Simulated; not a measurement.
Method: r²SCAN, scalar-relativistic; collinear spin; PAW, 500 eV, Γ-centred 10×10×10 mesh, 0.05 eV Gaussian smearing. The datasets are the program's generated set soft_2.

A crystal of composition XSb, relaxed at this level of theory, gives this pattern between 10° and 80°.

Cu Kα1 powder pattern (kinematic, no thermal factors).
```csv
2θ (°),relative intensity
23.50,10
33.47,100
41.30,3
48.06,18
54.17,5
59.84,39
70.33,12
75.31,3
```

Q: Which lattice and cell does the pattern come from?

A: Cubic, space group Pm-3m (No. 221), a = 3.783 Å, b = 3.783 Å, c = 3.783 Å, α = 90.00°, β = 90.00°, γ = 90.00°. The line positions fix the lattice at most, not the space group, and lines under 1 % of the strongest aren't listed; this is the group of the computed cell.

The calculation on XSb, where X is one element, gave:

* Band gap: zero (metallic)
* Density of states at the Fermi level: about 1 states/(eV·atom)
* Magnetic state: ferromagnetic (the only order tried)
* Site spin moments: X 1.42; Sb -0.09 μB
* Spin moment of the cell: 1.91 μB
* Bader charges: X 1.25; Sb -1.25 e
* f electrons (orthogonalised atomic orbitals): X 1.77
* Formation energy from the elements (0 K, uncorrected): -0.58 eV/atom

The electronic state has lower symmetry than the lattice and leaves a non-hydrostatic stress of up to 1.1 GPa in this cell.

Sites: X on 1a, Sb on 1b.

Q: Which element is X?
A. Bi
B. Th
C. Pa
D. At

A: C. X is Pa, so the compound is PaSb.

This is a trial structure: such lanthanide and actinide compounds mostly take the rock-salt structure.

These numbers lack spin–orbit coupling. The run wasn't fully tested for a lower electronic state. The order of the orbitals lowers the symmetry, along an axis that is one of several equivalent ones. Site moments are of spin, integrated over atomic spheres. No antiparallel order was tried.

Time and hardware: 5 of the runs behind this (inputs of 2 atoms) took 30 s to 2.6 min of wall time each (median 2.4 min), on 2 threads of Arm Neoverse V2. Launch command: `dft run input.yaml --threads 2 --pin off --max-ram 3072MiB --backend cpu --events-out ev --progress --plain --runs-dir out`. The hosts were shared with other jobs. The program was a development build.
